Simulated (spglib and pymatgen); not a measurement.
ZnSnP$_{2}$: tetragonal, a = 5.6475 Å, b = 5.6475 Å, c = 11.3243 Å, α = 90.00°, β = 90.00°, γ = 90.00°.

Question: Compute d for (032) and (221) and their interplanar angle.

Answer: d(032) = 1.786 Å, d(221) = 1.966 Å, angle between normals 44.3°; both lie in the zone [-1 4 -6].

Question: Give the spacings of the planes (3 -2 3) and (221) and the angle between them.

Answer: d(3 -2 3) = 1.447 Å, d(221) = 1.966 Å, angle between normals 75.8°; both lie in the zone [-8 3 10].

Question: Give the spacings of the planes (2 -2 1) and (3 -2 1) and the angle between them.

Answer: d(2 -2 1) = 1.966 Å, d(3 -2 1) = 1.552 Å, angle between normals 11.4°; both lie in the zone [012].

Structure: Materials Project mp-4175, relaxed with DFT. (spglib and pymatgen; tolerance 0.01 Å.)
